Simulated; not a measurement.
Data:

Relaxed MgSe (rock salt):

```
CELL_PARAMETERS angstrom
      0.00000     2.75415     2.75415
      2.75415     0.00000     2.75415
      2.75415     2.75415     0.00000
ATOMIC_POSITIONS crystal
  Se 0.00000 0.00000 0.00000
  Mg 0.50000 0.50000 0.50000
```

In each cell atom 2 (Mg, nearest neighbour Se at 2.754 Å; its periodic images, 3.9 Å or more away, move with it) moves by s·(1.000, 0.000, 0.000) (along Cartesian x), the rest being held.

Calculation: PBE (plane waves to 420 eV, PAW, scalar-relativistic). k mesh 8×8×8 (Γ-centred), Fermi-Dirac smearing 0.05 eV. Energies are smeared free energies. MgSe was relaxed with its symmetry unable to fall. The PAW data are the program's earlier set. ΔE is measured from the undisplaced structure.

The scan covers s from -0.550 to 0.550 Å in 11 points.

Question: Is this a single well or a double well?

Answer: A single well with its minimum at or next to zero displacement.

Question: Is the energy the same for equal positive and negative displacements?

Answer: Even: the same for both signs. With its periodic images moving along, the atom's site symmetry in this cell is m-3m.

Question: What is the energy change at s = 0.550 Å?

Answer: 628 meV/cell.

Question: What force acts on the atom along the line at s = -0.550 Å?

Answer: 3.53 eV/Å.

Question: What is the force constant k = d²E/ds² of this move at s = 0?

Answer: 2.03 eV/Å².

(For displaced atoms, the force is minus the slope of the energy, and its curvature is a force constant, which sets phonon frequencies.)
